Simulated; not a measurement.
A starting guess for C:

```xyz
2
Lattice="-1.6800 1.6800 0.9250 1.6800 -1.6800 0.9250 1.6800 1.6800 -0.9250" Properties=species:S:1:pos:R:3 pbc="T T T"
C      0.0000     0.0000     0.0000
C      0.0000     1.6800     0.4625
```

**Question.** What pressure does plane-wave PAW r²SCAN find here?

**Answer.** 18.2 GPa.

**Question.** Cell and atoms are relaxed under the start's symmetry. What changes?

**Answer.** The volume grows by 8.0 % and the energy changes by -3035 meV/atom; space group Fd-3m (from I4_1/amd). Structure at the end of this first relaxation, on a 14×14×14 k-mesh:
```xyz
2
Lattice="-1.2588 1.2588 1.7801 1.2588 -1.2588 1.7801 1.2588 1.2588 -1.7801" Properties=species:S:1:pos:R:3 pbc="T T T"
C      0.0000     0.0000     0.0000
C      0.0000     1.2588     0.8901
```

Symmetry was held in the r²SCAN relaxation.

Potentials: the later of the program's two PAW sets.
